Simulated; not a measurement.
**Does relaxation matter for the field gradients of GaSb with Sn replacing Sb?**

Start: a supercell of GaSb (zinc blende type, F-43m) built from a COD entry (the entry's cell lengths or inner coordinates differ somewhat from later room-temperature determinations), with all atoms left at the host's positions.

Space group F-43m (No. 216); a = 18.3540 Å.

| site | Wyckoff | site symmetry | x | y | z |
| --- | --- | --- | --- | --- | --- |
| Ga1 | 16e | .3m | 0.4167 | 0.0833 | 0.4167 |
| Ga3 | 24g | 2.mm | 0.7500 | 0.0833 | 0.7500 |
| Ga5 | 48h | ..m | 0.7500 | 0.9167 | 0.5833 |
| Ga14 | 4d | -43m | 0.7500 | 0.7500 | 0.7500 |
| Ga18 | 16e | .3m | 0.0833 | 0.5833 | 0.9167 |
| Sn | 4a | -43m | 0.5000 | 0.0000 | 0.5000 |
| Sb29 | 48h | ..m | 0.6667 | 0.0000 | 0.6667 |
| Sb32 | 16e | .3m | 0.8333 | 0.8333 | 0.6667 |
| Sb36 | 16e | .3m | 0.1667 | 0.6667 | 0.8333 |
| Sb42 | 24f | 2.mm | 0.0000 | 0.6667 | 0.0000 |

One atom of each set is listed; the run and its k-mesh use a cell of 54 atoms with edges of 12.98, 12.98, 12.98 Å.

Method: Kohn–Sham DFT, PBE, plane waves and PAW, scalar-relativistic, 420 eV cutoff, Γ-centred 2×2×2 k-points, Fermi–Dirac smearing 0.01 eV, cell charge -1.

The largest force at the start is 0.48 eV/Å. Relaxing the ions at fixed cell moves them by 0.057 Å at most (atom 1, Ga) and 0.020 Å rms.

```csv
site,moved (Å),first shell before,first shell after,V_zz before (10²¹ V/m²),η before
Ga1,0.057,"1 Sn at 2.65 Å, 3 Sb at 2.65 Å","1 Sn at 2.59 Å, 3 Sb at 2.65 Å",-4.21,0.00
Ga3,0.013,4 Sb at 2.65 Å,4 Sb at 2.64–2.65 Å,0.54,0.54
Ga5,0.015,4 Sb at 2.65 Å,4 Sb at 2.65–2.66 Å,0.27,0.87
Ga18,0.002,4 Sb at 2.65 Å,4 Sb at 2.65 Å,-0.029,0.00
Sn,0.000,4 Ga at 2.65 Å,4 Ga at 2.59 Å,0.00,–
Sb29,0.019,4 Ga at 2.65 Å,4 Ga at 2.64–2.65 Å,-3.61,0.28
Sb32,0.003,4 Ga at 2.65 Å,4 Ga at 2.65 Å,0.69,0.00
Sb36,0.006,4 Ga at 2.65 Å,4 Ga at 2.65 Å,0.80,0.00
Sb42,0.006,4 Ga at 2.65 Å,4 Ga at 2.65–2.66 Å,0.35,0.60
```

(1) How do the gradients change?

Results:

(1) 

| site | V_zz after | η after | change of V_zz |
| --- | --- | --- | --- |
| Ga1 | -5.09 | 0.00 | -0.88 |
| Ga3 | 0.67 | 0.91 | +0.13 |
| Ga5 | 0.40 | 0.92 | +0.13 |
| Ga18 | -0.052 | 0.00 | -0.02 |
| Sn | 0.00 | – | 0.00 |
| Sb29 | -3.45 | 0.18 | +0.16 |
| Sb32 | 0.27 | 0.00 | -0.42 |
| Sb36 | 0.44 | 0.00 | -0.36 |
| Sb42 | 0.47 | 0.92 | +0.12 |

The largest change of V_zz is on Ga1, from -4.21 to -5.09. In per cent, |V_zz| changes by +21 on Ga, -4 on Sb (all sites that start above 2). Where |V_zz| stays above 0.1, η moves most on Ga3, from 0.54 to 0.91. Other sites without a gradient aren't listed.

The run isn't spin-polarised, and a state with spin may lie lower. The defect repeats with the cell of 54 atoms, so it feels its images: sites between two images don't show the values beside a lone defect, and zeros or small values of η there can come from the images' arrangement. A uniform background compensates the cell's charge. The defect cell has no gap above 0.1 eV on its mesh, so the values can hang on the smearing and the k-mesh. Without spin–orbit coupling (the program notes it for Sb and Sn) the gradients can shift by some per cent, and by up to a factor of two as the program warns.
Before: The neighbours have not yet relaxed around the defect (largest force 0.48 eV/Å), and relaxing can change the values around it severalfold.
After: The relaxation keeps the site symmetry -43m of the start, so the impurity can't leave its site; a distortion that would localise the partly filled state isn't explored. With these PAW files V_zz is typically within 2 to 3 % of all-electron values, but misses above 10 % occur on Sb.

Cost: of two timed runs behind this (inputs of 54 atoms), the shorter took 1.8 min of wall time and the longer 4.1 min, on 4 threads of Arm Neoverse V2. Launch command: `dft run input.yaml --threads 4 --pin off --max-ram 8192MiB --backend cpu --events-out ev --progress --plain --runs-dir out`. The machines were shared, and the program was a development build.
